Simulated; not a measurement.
SrGa2H2, vacancy hop by nudged elastic band

Run with:

```bash
dft run input.yaml --threads 4 --pin off --max-ram 8192MiB --backend cpu --events-out ev --progress --plain --runs-dir out
```

The input file (plane waves):

```yaml
crystal:
  lattice:
    - [4.36717086, 7.56416181, 0.0]
    - [-4.367174, 7.56416363, 0.0]
    - [0.0, 0.0, 4.671162]
  atoms:
    - { symbol: Ga, position: [0.16724104, 0.17025588, 0.4598497] }
    - { symbol: Ga, position: [0.33137383, 0.33383593, 0.53013933] }
    - { symbol: H, position: [0.16501559, 0.1660594, 0.10942078] }
    - { symbol: H, position: [0.33148679, 0.3360799, 0.89189624] }
    - { symbol: Sr, position: [-0.00411834, 0.00399382, -0.00297176] }
    - { symbol: Ga, position: [0.16809415, 0.66637264, 0.46103112] }
    - { symbol: Ga, position: [0.33400736, 0.82764924, 0.53488331] }
    - { symbol: H, position: [0.33290723, 0.83260408, 0.8908098] }
    - { symbol: Sr, position: [-0.00467354, 0.50324209, -0.00043964] }
    - { symbol: Ga, position: [0.66612173, 0.16375129, 0.46638804] }
    - { symbol: Ga, position: [0.82785826, 0.34162997, 0.53798238] }
    - { symbol: H, position: [0.66628317, 0.1657507, 0.10222882] }
    - { symbol: H, position: [0.83266726, 0.33091924, 0.89469392] }
    - { symbol: Sr, position: [0.49839732, 0.0033474, -0.00177734] }
    - { symbol: Ga, position: [0.66511319, 0.66478506, 0.45600175] }
    - { symbol: Ga, position: [0.83557854, 0.8348323, 0.53821871] }
    - { symbol: H, position: [0.67088365, 0.66746209, 0.11658546] }
    - { symbol: H, position: [0.83044314, 0.83477402, 0.88666219] }
    - { symbol: Sr, position: [0.50059945, 0.50021745, 0.00290021] }
kpoints:
  mp_grid: { grid: [2, 2, 3] }
magnetization:
  spin_polarized: false
scf:
  occupations: { method: cold, width: 0.15 }
hamiltonian:
  pseudopotentials: { kind: paw }
  xc: pbe
basis:
  ecutwfc: 420
neb:
  images: 3
  relax_end_points: true
  climbing: true
  f_tol: 0.05
  max_iterations: 40
  order_check: false
  final_atoms:
    - { symbol: Ga, position: [0.16724104, 0.17025588, 0.4598497] }
    - { symbol: Ga, position: [0.33137383, 0.33383593, 0.53013933] }
    - { symbol: H, position: [0.16501559, 0.1660594, 0.10942078] }
    - { symbol: H, position: [0.33148679, 0.3360799, 0.89189624] }
    - { symbol: Sr, position: [-0.00411834, 0.00399382, -0.00297176] }
    - { symbol: Ga, position: [0.16809415, 0.66637264, 0.46103112] }
    - { symbol: Ga, position: [0.33400736, 0.82764924, 0.53488331] }
    - { symbol: H, position: [0.33290723, 0.83260408, 0.8908098] }
    - { symbol: Sr, position: [-0.00467354, 0.50324209, -0.00043964] }
    - { symbol: Ga, position: [0.66612173, 0.16375129, 0.46638804] }
    - { symbol: Ga, position: [0.82785826, 0.34162997, 0.53798238] }
    - { symbol: H, position: [0.66628317, 0.1657507, 0.10222882] }
    - { symbol: H, position: [0.83266726, 0.33091924, 0.89469392] }
    - { symbol: Sr, position: [0.49839732, 0.0033474, -0.00177734] }
    - { symbol: Ga, position: [0.66511319, 0.66478506, 0.45600175] }
    - { symbol: Ga, position: [0.83557854, 0.8348323, 0.53821871] }
    - { symbol: H, position: [0.67088365, 0.66746209, 0.11658546] }
    - { symbol: H, position: [1.16683823, 0.66703061, 1.11380103] }
    - { symbol: Sr, position: [0.50059945, 0.50021745, 0.00290021] }
```

Origin of the cell: a database entry, scaled a little.

The cell is 2×2×1 cells of SrGa2H2 with one H taken out; atom 18 (H) hops into the empty site, 2.76 Å away before the end points are relaxed. All atoms were shaken by about 0.02 Å first.

Output (shortened):

```
Warning: neb: disabling space-group detection — the band's intermediate images generally break the endpoint symmetry, so no spatial operation reduces the k-mesh or symmetrises the density, ex […]
Pseudopotentials: kind: paw
Pseudopotential: Ga, paw, valence charge 13, recommended cutoff 420 eV (normal), Ga.paw
Pseudopotential: H, paw, valence charge 1, recommended cutoff 420 eV (normal), H.paw
Pseudopotential: Sr, paw, valence charge 10, recommended cutoff 420 eV (normal), Sr.paw
Functional definition: PBE
  exchange = pbe_x(kappa = kappa, mu = beta*pi^2/3)
  correlation = pbe_c(beta = beta)
parallel-image band execution: 3 concurrent image workers
NEB image 0
Crystal: 19 atoms, lattice volume = 308.614 Å³
Basis set: ecut = 420 eV, 6129 PW (Γ), exchange–correlation on 120×120×64 points (8 copies of the dense FFT grid, shifted against one another)
[… 9 lines left out …]
Initial density: superposition of atomic densities (neutral atoms: chi_scale 0, normalization atom), corrected by the library's trained network
Functional: x = pbe(κ = 0.804, μ = 0.219515), c = pbe(β = 0.066725)
SCF iter   1: F=—  HF=-44559.162481 eV  Δρ=3.20e-3  dr2=9.72e-2
SCF iter   2: F=—  HF=-44559.145247 eV  S|Δr|=    0.00e0  Δρ=1.97e-3  dr2=2.00e-2
SCF iter   3: F=—  HF=-44559.142474 eV  S|Δr|=    0.00e0  Δρ=9.57e-4  dr2=5.08e-3
[… 4 lines left out …]
SCF iter   8: F=—  HF=-44559.141203 eV  S|Δr|=    0.00e0  Δρ=1.30e-5  dr2=7.42e-7
SCF iter   9: F=—  HF=-44559.141203 eV  S|Δr|=    0.00e0  Δρ=4.81e-6  dr2=1.63e-7
SCF iter  10: F=-44559.141203 eV  HF=-44559.141203 eV  S|Δr|=    0.00e0  Δρ=1.15e-6  dr2=1.41e-8
NEB iter   1: max|band force component| = 6.672e-1 eV/Å  barrier→ = 1.1572 eV  barrier← = 1.1573 eV  Δτ_max = 0.1997 Å  (54 SCF iters)
NEB iter   2: max|band force component| = 8.425e-1 eV/Å  barrier→ = 1.0715 eV  barrier← = 1.0716 eV  Δτ_max = 0.1008 Å  (31 SCF iters)
NEB iter   3: max|band force component| = 4.510e-1 eV/Å  barrier→ = 0.9304 eV  barrier← = 0.9304 eV  CI = image 2  Δτ_max = 0.0877 Å  (29 SCF iters)
NEB iter   4: max|band force component| = 1.856e-1 eV/Å  barrier→ = 0.8811 eV  barrier← = 0.8811 eV  CI = image 2  Δτ_max = 0.1007 Å  (21 SCF iters)
NEB iter   5: max|band force component| = 2.548e-1 eV/Å  barrier→ = 0.8637 eV  barrier← = 0.8638 eV  CI = image 2  Δτ_max = 0.0471 Å  (23 SCF iters)
NEB iter   6: max|band force component| = 5.066e-2 eV/Å  barrier→ = 0.8460 eV  barrier← = 0.8461 eV  CI = image 2  Δτ_max = 0.0098 Å  (21 SCF iters)
NEB iter   7: max|band force component| = 1.915e-2 eV/Å  barrier→ = 0.8449 eV  barrier← = 0.8449 eV  CI = image 2  Δτ_max = 0.0000 Å  (18 SCF iters)
--- NEB band (5 images, 7 band iterations, 197 SCF iterations, 73 more in tests of the images' electronic states and relaxations of end points) ---
  forward barrier  = 0.844895 eV
  backward barrier = 0.844936 eV
  lagrangian_above_aufbau_ev (what the smearing adds, to first order; not taken off the barriers): saddle image -0.010998 eV, end points -0.015768 and -0.014834 eV
  climbing image's point = of an order that was not read
  energies are F+E_penalty+E_count in eV, relative to image 0
  image     s (Å)  Δ vs image 0  max|band force component| (eV/Å)
      0    0.0000      0.000000                                 —
      1    0.7941      0.371404                          1.471e-2
  *   2    1.5883      0.844895                          1.915e-2
      3    2.3787      0.373989                          1.497e-2
      4    3.1691     -0.000041                                 —
```

The converged band:

| image | path over all atoms (Å) | ΔF (eV) | H x | y | z (Å) |
| --- | --- | --- | --- | --- | --- |
| 0 | 0.00 | 0.000 | -0.07 | 12.57 | 4.20 |
| 1 | 0.79 | 0.371 | 0.49 | 12.89 | 4.35 |
| 2 | 1.59 | 0.845 | 1.09 | 13.24 | 4.67 |
| 3 | 2.38 | 0.374 | 1.68 | 13.58 | 4.99 |
| 4 | 3.17 | 0.000 | 2.24 | 13.90 | 5.13 |

Highest image (2), forces in eV/Å:

```xyz
19
Lattice="4.367 7.564 0.000 -4.367 7.564 0.000 0.000 0.000 4.671" Properties=species:S:1:pos:R:3:forces:R:3 pbc="T T T" image=2
Ga    0.010    2.530    2.197    0.001    0.001    0.002
Ga   -0.049    5.079    2.414    0.002   -0.005    0.001
H     0.019    2.535    0.483   -0.007   -0.004   -0.003
H    -0.126    5.107    4.131   -0.009    0.018    0.000
Sr   -0.073    0.113   -0.003   -0.001    0.001    0.000
Ga   -2.299    6.240    1.840   -0.005   -0.003    0.003
Ga   -2.179    8.769    2.414   -0.003    0.004    0.001
H    -2.193    8.688    4.131    0.011   -0.017    0.000
Sr   -2.124    3.666   -0.003    0.001   -0.001    0.000
Ga    2.218    6.265    2.252   -0.002    0.004    0.000
Ga    2.160    8.814    2.469   -0.001   -0.001    0.000
H     2.295    6.237    0.535    0.010   -0.019   -0.001
H     2.151    8.809    4.183    0.006    0.004    0.002
Sr    2.136    3.757   -0.052    0.019    0.011    0.006
Ga   -0.018   10.139    2.252    0.003   -0.004    0.000
Ga    0.102   12.669    2.824    0.005    0.003   -0.002
H    -0.004   10.219    0.535   -0.011    0.018   -0.001
H     1.086   13.237    4.667    0.000    0.000    0.000
Sr    0.034    7.587    0.047   -0.018   -0.010   -0.006
```

Barrier of this path: 0.84 eV forwards, 0.84 eV backwards, after 7 band iterations.

Caveats: no moments, though an odd count or open d shells may carry them; the k mesh is coarse if the cell is a metal; a small cell with a neutral vacancy and no spin, whose shape can make like sites unlike; the cell is held at a rescaled volume, and strain moves barriers; the hop was drawn among near neighbours and need not be the easiest path; few images and a loose tolerance, and neither the top nor the ends were tested for their order.

Time: 7.1 min on 4 threads of Arm Neoverse N1, on a shared host, peak memory 1.5 GiB, from the program's own first density.
